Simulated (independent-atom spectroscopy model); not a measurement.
## Angle-resolved photoemission from 3 nm TaN on Si

Model calculation of the angle-resolved photoelectron peak ratio of a uniform film on a substrate, with effective attenuation lengths from TPP-2M inelastic mean free paths (nominal band gaps) corrected for elastic scattering by the single-scattering albedo, Dirac-Hartree-Slater cross sections, magic-angle geometry in the dipole approximation. Angles are from the surface normal. Film TaN (13.05 g/cm³) on Si (2.33 g/cm³), photon energy 1486.7 eV, peaks Ta 4d5/2 (film) and Si 2s (substrate).

Attenuation lengths: 1.45 nm for the film peak in the film, 1.52 nm for the substrate peak in the film and 2.75 nm in the substrate.

The ratio is R = R∞·[1 − exp(−d/(L_f cos θ))]/exp(−d/(L_s cos θ)), with L_f and L_s the first two lengths and R∞ = 4.097 the ratio of the bulk signals, which holds the third.

| emission angle (°) | film/substrate ratio |
| --- | --- |
| 0 | 25.9 |
| 10 | 26.9 |
| 20 | 30.0 |
| 30 | 36.6 |
| 40 | 50.7 |
| 45 | 63.8 |
| 50 | 85.6 |
| 55 | 126 |
